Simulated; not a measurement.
A wave plate or polarising prism needs a large difference between the ordinary and extraordinary index, and a gap wide enough to pass the light.

MgF2 serves as the reference. Wavelength 1550 nm, with the indices taken from ε∞; only gaps 0.6 eV or more above the photon energy were drawn.

Computed with a plane-wave PAW program. ε∞ across c, ε∞ along c: PBEsol, linear response; gap: HSE06, on its own or a semilocal cell. Cells of the HSE06 gaps: the r²SCAN cell for La2O3, InGaN2 (P3m1, hP4); its own cell for MgF2, ZrO2.

Runs started from generated or typed cells of the structure named: La2O3; ZrO2. No claim is made that these are known or stable phases: InGaN2 (P3m1, hP4). Over 15 meV/atom above the lowest phase of their formula at hand: ZrO2 (27 meV/atom, r²SCAN). Known as high-temperature phases, here as static cells: ZrO2. Spin–orbit coupling is left out unless named; it moves the gap of La2O3, InGaN2 (P3m1, hP4), ZrO2 by under 0.05 eV.

Definitions used: n_o = √(ε∞ across c); n_e = √(ε∞ along c); Δn = n_e − n_o; zero-order plate = λ/(4|Δn|).

```tsv
crystal	ε∞ across c	ε∞ along c	E_g (eV)	n_o	n_e	Δn	quarter-wave plate (μm)
La2O3 (P-3m1)	4.911	4.840	5.29	(withheld)	(withheld)	(withheld)	(withheld)
MgF2 (rutile), reference	2.027	2.065	9.40	1.4237	1.4370	0.0133	29
InGaN2 (P3m1, hP4)	8.516	8.202	1.41	(withheld)	(withheld)	(withheld)	(withheld)
ZrO2 (P4₂/nmc)	5.791	5.183	5.74	(withheld)	(withheld)	(withheld)	(withheld)
```

Q: Complete the blanks.

A: 
- ZrO2: n_o = √5.791 = 2.4064; n_e = √5.183 = 2.2766; Δn = 2.2766 − 2.4064 = −0.1298; plate thickness: 1550 nm/(4 × |−0.1298|) = 3.0 μm.
- La2O3: n_o = √4.911 = 2.2161; n_e = √4.840 = 2.2000; Δn = 2.2000 − 2.2161 = −0.0161; plate thickness: 1550 nm/(4 × |−0.0161|) = 24 μm.
- InGaN2 (P3m1, hP4): n_o = √8.516 = 2.9182; n_e = √8.202 = 2.8639; Δn = 2.8639 − 2.9182 = −0.0543; plate thickness: 1550 nm/(4 × |−0.0543|) = 7.1 μm.

By plate thickness (thinnest first): ZrO2 (3.0 ± 0.31), InGaN2 (P3m1, hP4) (7.1 ± 1.5), La2O3 (24 ± 12) ≈ MgF2 (29 ± 11). The ± follows from allowances picked for this note (ε∞ across c 0.5 %, ε∞ along c 0.5 %, 8 % for the model), carried to first order and added in quadrature; ≈ joins neighbours closer than their two ± added in quadrature. On this figure ZrO2 does clearly better than the reference. InGaN2 (P3m1, hP4) also comes out thinner, but less surely than its ± suggests: PBEsol makes its already narrow gap too small, which raises ε∞ and makes the small difference between the two directions sensitive to the functional and the k-mesh.

Positive uniaxial (n_e over n_o): MgF2. Negative: La2O3, InGaN2 (P3m1, hP4), ZrO2.

ε∞ is the long-wavelength electronic value; dispersion raises indices towards the gap. A plate needs the c axis in its plane, while layered crystals cleave across c. Where several phases of a formula are at hand, those over 0.1 eV/atom above the lowest were not drawn (by r²SCAN where it compared them, else by the largest value; a layered or molecular lowest phase counts only with a dispersion term); other phases could lie lower still. Crystals of Pb, Bi, Tl or Hg, those whose gap spin–orbit coupling moves by over 0.3 eV, and those of Te, I or Sb with no such test at hand were not drawn. Values belong to the structures named, which need not be the stable ones; other polymorphs differ. Rows were sampled with a lean to familiar crystals, related or not, whatever their agreement with measurement; tables with many equal figures were not kept. Limits of the draw: |Δn| over 0.006; no unfamiliar magnets, and cubic perovskites only if shown or known to be stable. As a rule kept out of such tables: 4f compounds, open-shell compounds run without a Hubbard term, cells found unstable in the tests at hand, cells close to a higher symmetry, and runs set to a pressure or over 12 % in volume from the crystal's fullest run.
